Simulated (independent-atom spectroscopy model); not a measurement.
X-ray reflectivity of La₂O₃ / GaAs / In₂O₃ / MgO

Calculated: specular X-ray reflectivity by Parratt recursion with Névot-Croce roughness and Henke factors; no beam divergence or background; θ is the grazing angle of incidence, not 2θ. Photon energy 8047.8 eV; layers from the top.

```
layer  density (g/cm³)  thickness (nm)  roughness of its top (nm)
La₂O₃             6.38            29.8                       0.62
 GaAs             4.61            27.6                       0.79
In₂O₃             6.69            2.79                       0.22
  MgO             3.58       substrate                       0.45
```

(θ (°), log₁₀ R): (0.070, -0.03), (0.090, -0.04), (0.110, -0.04), (0.130, -0.05), (0.150, -0.06), (0.170, -0.07), (0.190, -0.09), (0.210, -0.10), (0.230, -0.12), (0.250, -0.14), (0.270, -0.17), (0.290, -0.21), (0.310, -0.28), (0.330, -0.41), (0.350, -0.62), (0.370, -0.92), (0.390, -0.95), (0.410, -1.11), (0.430, -1.41), (0.450, -1.41), (0.470, -1.77), (0.490, -1.55), (0.510, -1.51), (0.530, -2.05), (0.550, -2.02), (0.570, -1.91), (0.590, -2.43), (0.610, -2.09), (0.630, -1.89), (0.650, -2.35), (0.670, -2.85), (0.690, -2.26), (0.710, -2.50), (0.730, -3.05), (0.750, -2.34), (0.770, -2.32), (0.790, -3.10), (0.810, -3.05), (0.830, -2.58), (0.850, -2.96)

The reflectivity stays below one half from 0.33° on. Away from its ends the grid shows 6 minima deeper than 0.02 in log₁₀ R, and log₁₀ R is -3.0 at 0.85°. Above the critical angle this step would barely resolve the fastest fringes.
